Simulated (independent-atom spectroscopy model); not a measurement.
Peak areas are calculated for a homogeneous solid (computed cross sections, dipole angular factors, TPP-2M paths, tabulated binding energies of the elements, no chemical shifts). The TPP-2M gap parameter is set to 0, which shortens the paths if the solid is an insulator. At this photon energy non-dipole terms are ignored and TPP-2M is extrapolated. Listed are full shells bound by more than 14 eV, with kinetic energy above 150 eV and area above 1 % of the strongest (a doublet is listed only if both partners pass the cuts on binding and kinetic energy, and then whole if its stronger partner passes 1 %); Auger lines and the 2s levels of N, O and F are left out, and shallow levels are bands in real solids. Conditions: photon energy 5414.7 eV, 54.7° between source and analyser; density 8.814 g/cm³.

Q: Which composition gives this spectrum?

| binding energy (eV) | relative intensity |
| --- | --- |
| 22.0 | 2.0 |
| 41.7 | 1.0 |
| 50.9 | 4.5 |
| 55.7 | 2.5 |
| 87.1 | 3.5 |
| 127.7 | 5.7 |
| 133.0 | 4.2 |
| 141.2 | 6.0 |
| 146.2 | 3.2 |
| 204.7 | 6.7 |
| 257.0 | 9.3 |
| 284.0 | 5.2 |
| 335.2 | 8.4 |
| 340.5 | 6.0 |
| 360.0 | 4.9 |
| 532.3 | 26.3 |
| 559.9 | 14.5 |
| 671.6 | 16.9 |
| 1127.5 | 27.0 |
| 1158.6 | 19.5 |
| 1323.6 | 37.8 |
| 1359.1 | 20.4 |
| 1481.0 | 35.2 |
| 1527.0 | 33.5 |
| 1614.0 | 18.8 |
| 1800.0 | 14.8 |
| 3173.0 | 100.0 |
| 3330.0 | 52.6 |
| 3604.0 | 38.2 |

In this model the signal per atom, relative to the largest, is 0.705 for the peak at 1481.0, 0.378 for the peak at 1323.6, 1.00 for the peak at 3173.0.

A. Eu₃As₄Pd₄
B. EuAsPd
C. EuAs₂Pd₂
D. Eu₂As₃Pd

A: C. Assignments: 22.0 Eu 5p, 41.7 As 3d, 50.9 Pd 4p3/2, 55.7 Pd 4p1/2, 87.1 Pd 4s, 127.7 Eu 4d5/2, 133.0 Eu 4d3/2, 141.2 As 3p3/2, 146.2 As 3p1/2, 204.7 As 3s, 257.0 Eu 4p3/2, 284.0 Eu 4p1/2, 335.2 Pd 3d5/2, 340.5 Pd 3d3/2, 360.0 Eu 4s, 532.3 Pd 3p3/2, 559.9 Pd 3p1/2, 671.6 Pd 3s, 1127.5 Eu 3d5/2, 1158.6 Eu 3d3/2, 1323.6 As 2p3/2, 1359.1 As 2p1/2, 1481.0 Eu 3p3/2, 1527.0 As 2s, 1614.0 Eu 3p1/2, 1800.0 Eu 3s, 3173.0 Pd 2p3/2, 3330.0 Pd 2p1/2, 3604.0 Pd 2s. Intensity over signal per atom gives Eu 35.2/0.705 ≈ 50, As 37.8/0.378 ≈ 100, Pd 100.0/1.00 ≈ 100, in the ratio 1 : 2 : 2.
